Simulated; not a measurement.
Ge3H2:
```xyz
10
Lattice="4.0661 0.0000 0.0000 0.0000 5.7447 0.0000 0.0000 0.0000 39.0000" Properties=species:S:1:pos:R:3 pbc="T T F"
Ge     3.0496     5.0473    17.5125
Ge     1.0165     0.6974    17.5125
Ge     1.0165     2.1580    19.5000
Ge     3.0496     3.5866    19.5000
Ge     3.0496     5.0473    21.4875
Ge     1.0165     0.6974    21.4875
H      3.0496     4.1545    16.2383
H      1.0165     1.5901    16.2383
H      3.0496     4.1545    22.7617
H      1.0165     1.5901    22.7617
```
The layer is periodic in x and y and isolated along z.

In-plane strain on the PBE-relaxed layer, atoms relaxed; PBE (plane waves, PAW). Band edges on the k-mesh, from the upper vacuum level. Strained cells keep their symmetry and size, so buckling under compression is not allowed; words on stability below refer to the unstrained layer.

| strain x / y (%) | ΔE (meV/atom) | tension xx (N/m) | tension yy (N/m) | thickness (Å) | VBM (eV) | CBM (eV) |
|---|---|---|---|---|---|---|
| -4 / -4 | 16.2 | -4.34 | -1.71 | 6.54 | -4.17 | -2.96 |
| -2 / -2 | 3.9 | -1.99 | -0.79 | 6.53 | -4.40 | -3.26 |
| -1 / 0 | 0.6 | -0.84 | -0.09 | 6.53 | -4.51 | -3.41 |
| 0 / -1 | 0.2 | -0.09 | -0.28 | 6.53 | -4.58 | -3.51 |
| 0 / 0 | 0.0 | 0.01 | 0.00 | 6.52 | -4.60 | -3.52 |
| 0 / 1 | 0.2 | 0.09 | 0.28 | 6.52 | -4.61 | -3.53 |
| 1 / 0 | 0.6 | 0.81 | 0.09 | 6.52 | -4.67 | -3.63 |
| 2 / 2 | 3.6 | 1.69 | 0.71 | 6.51 | -4.76 | -3.75 |
| 4 / 4 | 14.0 | 3.10 | 1.34 | 6.50 | -4.90 | -3.95 |

Space group Pmma (H-ended (110) sheet of 3 planes). The layer was typed in or built on a layer type; whether it exists free-standing was not checked. Symmetry was held in the PBE relaxation; its stability against distortions is not shown here. Scalar-relativistic: spin–orbit coupling is off unless named, which matters more the heavier the elements.

Potentials: the later of the program's two PAW sets.

Edges and masses are those of Kohn–Sham bands, whose gap is no quasiparticle gap.
